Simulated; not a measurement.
CeB$_{6}$:
```cif
data_B6Ce
_chemical_formula_sum 'Ce1 B6'
_space_group_name_H-M_alt 'P 1'
_space_group_IT_number 1
_cell_length_a 4.09040
_cell_length_b 4.09040
_cell_length_c 4.09040
_cell_angle_alpha 90.000
_cell_angle_beta 90.000
_cell_angle_gamma 90.000
loop_
_space_group_symop_operation_xyz
  'x, y, z'
loop_
_atom_site_label
_atom_site_type_symbol
_atom_site_fract_x
_atom_site_fract_y
_atom_site_fract_z
_atom_site_occupancy
Ce1 Ce 0.50000 0.50000 0.50000 1
B1 B 0.00000 0.00000 0.69842 1
B2 B 0.00000 0.00000 0.30158 1
B3 B 0.69842 0.00000 0.00000 1
B4 B 0.30158 0.00000 0.00000 1
B5 B 0.00000 0.69842 0.00000 1
B6 B 0.00000 0.30158 0.00000 1
```
The run started spin-polarised and ended ferromagnetic.

Relaxed with PBEsol.

Question: Which orbitals make up the states near the Fermi level in plane-wave PAW PBEsol?

Answer: Within 0.5 eV of the Fermi level: Ce 4f 90 %, B 2p 7 %. Projections are on Löwdin-orthogonalised atomic valence shells; empty p or d shells of many metals are not among them.

Question: Tabulate the density of states.

Answer: States/eV per cell of 7 atoms, in 0.25 eV bins, energy from the Fermi level.

| E (eV) | total | B 2p | Ce 4f | Ce 5d |
|---|---|---|---|---|
| -7.85 | 1.81 | 1.17 | 0.01 | 0.11 |
| -7.60 | 1.88 | 1.27 | 0.01 | 0.12 |
| -7.35 | 0.61 | 0.40 | 0.00 | 0.05 |
| -7.10 | 0.43 | 0.28 | 0.00 | 0.03 |
| -6.85 | 1.40 | 0.92 | 0.01 | 0.10 |
| -6.60 | 1.43 | 0.97 | 0.01 | 0.12 |
| -6.35 | 1.24 | 0.84 | 0.01 | 0.11 |
| -6.10 | 1.42 | 1.00 | 0.01 | 0.13 |
| -5.85 | 1.63 | 1.19 | 0.01 | 0.15 |
| -5.60 | 2.05 | 1.55 | 0.01 | 0.20 |
| -5.35 | 2.20 | 1.71 | 0.02 | 0.20 |
| -5.10 | 2.06 | 1.60 | 0.02 | 0.15 |
| -4.85 | 2.89 | 2.36 | 0.02 | 0.19 |
| -4.60 | 2.87 | 2.36 | 0.02 | 0.25 |
| -4.35 | 3.94 | 3.18 | 0.05 | 0.44 |
| -4.10 | 3.32 | 2.71 | 0.05 | 0.33 |
| -3.85 | 2.85 | 2.35 | 0.05 | 0.28 |
| -3.60 | 2.53 | 2.11 | 0.06 | 0.24 |
| -3.35 | 3.58 | 3.06 | 0.10 | 0.23 |
| -3.10 | 3.52 | 3.09 | 0.09 | 0.17 |
| -2.85 | 3.36 | 3.02 | 0.10 | 0.12 |
| -2.60 | 2.23 | 2.01 | 0.08 | 0.08 |
| -2.35 | 1.30 | 1.13 | 0.06 | 0.08 |
| -2.10 | 0.91 | 0.69 | 0.07 | 0.13 |
| -1.85 | 0.84 | 0.66 | 0.07 | 0.10 |
| -1.60 | 0.73 | 0.48 | 0.08 | 0.16 |
| -1.35 | 0.42 | 0.19 | 0.06 | 0.16 |
| -1.10 | 0.53 | 0.22 | 0.11 | 0.19 |
| -0.85 | 0.72 | 0.28 | 0.22 | 0.22 |
| -0.60 | 1.15 | 0.38 | 0.49 | 0.25 |
| -0.35 | 1.41 | 0.37 | 0.79 | 0.23 |
| -0.10 | 3.76 | 0.51 | 2.94 | 0.25 |
| 0.15 | 7.85 | 0.49 | 7.08 | 0.22 |
| 0.40 | 18.90 | 0.68 | 17.88 | 0.23 |
| 0.65 | 17.37 | 0.50 | 16.60 | 0.19 |
| 0.90 | 5.53 | 0.36 | 4.85 | 0.27 |
| 1.15 | 1.85 | 0.31 | 1.15 | 0.35 |
| 1.40 | 1.28 | 0.32 | 0.52 | 0.40 |
| 1.65 | 1.44 | 0.42 | 0.41 | 0.55 |
| 1.90 | 2.18 | 0.79 | 0.36 | 0.85 |
| 2.15 | 2.39 | 0.94 | 0.29 | 0.93 |
| 2.40 | 1.94 | 0.78 | 0.19 | 0.77 |
| 2.65 | 2.47 | 0.98 | 0.20 | 1.07 |
| 2.90 | 3.02 | 0.83 | 0.13 | 1.76 |
| 3.15 | 2.96 | 0.64 | 0.07 | 1.92 |
| 3.40 | 4.37 | 0.93 | 0.07 | 2.89 |
| 3.65 | 4.44 | 1.08 | 0.06 | 2.81 |
| 3.90 | 4.02 | 1.04 | 0.05 | 2.44 |
| 4.15 | 4.21 | 1.13 | 0.05 | 2.47 |
| 4.40 | 2.93 | 0.92 | 0.03 | 1.64 |
| 4.65 | 1.27 | 0.50 | 0.02 | 0.59 |

Space group Pm-3m. The first step of the workflow began from a Materials Project structure, measured or hypothetical; the Crystallography Open Database files this formula in space group No. 221, but the cells were not matched. Its standing as an ambient phase is unchecked. The cell was relaxed with PBEsol under the symmetry of its start; its stability against distortions is not shown here. Magnetic state: ferromagnetic, chosen from 4 collinear starts compared on coarse meshes (ties went to the first, and starts can fall back to one state), not a proven ground state. Caveat: open 4f shells can settle in a state that is not the lowest. No Hubbard U is applied. Scalar-relativistic: spin–orbit coupling is off unless named, which matters more the heavier the elements.

Potentials: the later of the program's two PAW sets.
